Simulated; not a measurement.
Q: Li (hcp (Mg type), P6_3/mmc) is relaxed with plane-wave PAW PBE+D3(BJ). What lattice parameters of the conventional cell result?

A: a = 2.953 Å, c = 4.835 Å.

The first step of the workflow began from a Materials Project structure, measured or hypothetical; the Crystallography Open Database files this formula in space group No. 194, but the cells were not matched. It is not the phase usual at ambient conditions (space group No. 229). The PBE+D3(BJ) relaxation kept the symmetry of its start; whether a distortion lowers the energy is not shown. The pairwise dispersion correction was not fitted to metals. Axis ratios of metals converge slowly with the k-mesh, so a and c are less sure than the volume.

Potentials: the earlier of the program's two PAW sets.
